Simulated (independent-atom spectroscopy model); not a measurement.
## CsHg: microprobe k-ratios

Material: CsHg, density 5.677 g/cm³ (from a DFT-relaxed cell). Simulated microprobe data: single-scattering Monte Carlo (8000 tracks, Dirac elastic cross sections, Joy-Luo stopping), k-ratios against notional pure-element standards, absorption on the way out, no fluorescence or Coster-Kronig feeding. H to Be give no line.

Beam 10 keV at normal incidence, take-off angle 52.5°.

```
 line  mass share (%)  k-ratio  k / mass fraction  escaping fraction  mean depth (nm)
Cs Lα            39.9    0.404               1.01               0.94              130
Hg Mα            60.1    0.548               0.91               0.87              160
```

Run: 0.34 s of CPU time on 1 thread of Intel(R) Xeon(R) Processor @ 2.60GHz (shared host), peak memory 0.87 GiB. The time includes the standards where they had not yet been cached.
